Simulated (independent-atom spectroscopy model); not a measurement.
## ErGePt: electron backscattering and penetration

Material: ErGePt, density 12.74 g/cm³ (from a DFT-relaxed cell). Monte Carlo simulation with 6000 electron tracks, free-atom Dirac elastic cross sections and the Joy-Luo stopping power; no straggling, secondaries or channelling.

Input settings:

```yaml
task: "sem"
elements: ["Er", "Ge", "Pt"]
counts: [1, 1, 1]
density: 12.74   # g/cm^3
beam_energy: [10, 20, 30]   # keV
tilt: 0   # deg
```

Beam tilt 0° from the normal.

```tsv
beam (keV)	backscatter coefficient	mean exit energy / beam energy	depth holding 99 % of tracks (nm)	median deposition depth (nm)	radius holding 90 % of exits (nm)
10	0.44	0.75	270	77	130
20	0.45	0.76	780	220	400
30	0.46	0.77	1500	430	760
```

Run: 1.8 s of CPU time on 1 thread of Intel(R) Xeon(R) Processor @ 2.60GHz (shared host), peak memory 0.87 GiB.
